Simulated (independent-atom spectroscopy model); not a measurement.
**Mg₁₅Cu: ion backscattering**

Material: Mg₁₅Cu, density 2.077 g/cm³ (from a DFT-relaxed cell). Simulated ion backscattering from a thin film (Rutherford cross sections with L'Ecuyer screening, mean atomic weights, no energy loss or resonances); ideal resolution, and atoms about as light as the ion give no peak.

Input settings:

```yaml
task: "rbs"
elements: ["Mg", "Cu"]
counts: [15, 1]
density: 2.077   # g/cm^3
ion: "He"
ion_energy: 2.0   # MeV
scattering_angle: 120   # deg
```

Conditions: 2 MeV ⁴He ions, scattering angle 120°.

| energy (keV) | assignment | relative intensity | kinematic factor | cross section (b/sr) |
| --- | --- | --- | --- | --- |
| 1214 | Mg | 100.0 | 0.6070 | 0.321 |
| 1655 | Cu | 39.9 | 0.8276 | 1.92 |

Task: How do the shares of the listed intensity compare with the atomic fractions?

Result: Mg: 71.5 % of the intensity, 93.8 % of the atoms; Cu: 28.5 % of the intensity, 6.2 % of the atoms. The Rutherford cross section grows roughly as Z².
